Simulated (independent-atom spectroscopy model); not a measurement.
Calculated: angle-resolved photoelectron peak ratio of a uniform film on a substrate, with effective attenuation lengths from TPP-2M inelastic mean free paths (nominal band gaps) corrected for elastic scattering by the single-scattering albedo, Dirac-Hartree-Slater cross sections, magic-angle geometry in the dipole approximation. Angles are from the surface normal. Film La (5.68 g/cm³) on GaAs (5.32 g/cm³), photon energy 1486.7 eV, peaks La 3d5/2 (film) and Ga 2p3/2 (substrate).

Attenuation lengths: 1.21 nm for the film peak in the film, 0.812 nm for the substrate peak in the film and 0.826 nm in the substrate.

Problem. The model is R = R∞·[1 − exp(−d/(L_f cos θ))]/exp(−d/(L_s cos θ)), with L_f and L_s the lengths of the film and substrate peaks in the film, and R∞ = 2.107 the ratio of the two bulk signals. How thick is the film?

```
emission angle (°)  film/substrate ratio
                 0                  1.35
                10                  1.38
                20                  1.48
                30                  1.67
                40                  2.02
                45                  2.29
                50                  2.69
                55                  3.27
```

Solution. d = 0.51 nm. At normal emission 1 − exp(−d/L_f) = 0.343 and exp(−d/L_s) = 0.534, which gives R ≈ 1.35.
